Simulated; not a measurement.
# MoAs: reading a single point

```
Mo As
1.0
     0.00000    2.89754    2.89754
     2.89754    0.00000    2.89754
     2.89754    2.89754    0.00000
Mo As
1 1
Cartesian
  0.0000 0.0000 0.0000
  1.4488 1.4488 1.4488
```

The numbers come from plane-wave PAW DFT: PBE, with U_eff = 1.92 eV on Mo d (all-electron-ortho-atomic projectors), spin-orbit coupling, 420 eV, 7×7×7 Γ-centred k points, fermi-dirac occupations (width 0.1 eV). Nothing was relaxed.

The state carries no moments; the state need not be the lowest.

- Charges: Bader charges in e: Mo +0.72, As -0.72. In the mean Mo gives up most and As takes most.
- Stress: The pressure is -6.1 GPa (compression positive), so with the atoms held at these fractions the cell would first shrink.
- Electronic structure: It is a metal, with about 3.8 states/eV a cell as the mean within 0.25 eV of the Fermi level, mostly Mo d (95 %).

Origin: a known structure type with other elements, at an estimated volume, so it need not be a known compound. Caveats: started without moments under time reversal, so no moment could form.

The run behind this (2 atoms in its input) needed 16 s on 2 threads (processor not recorded). The program was a development build.
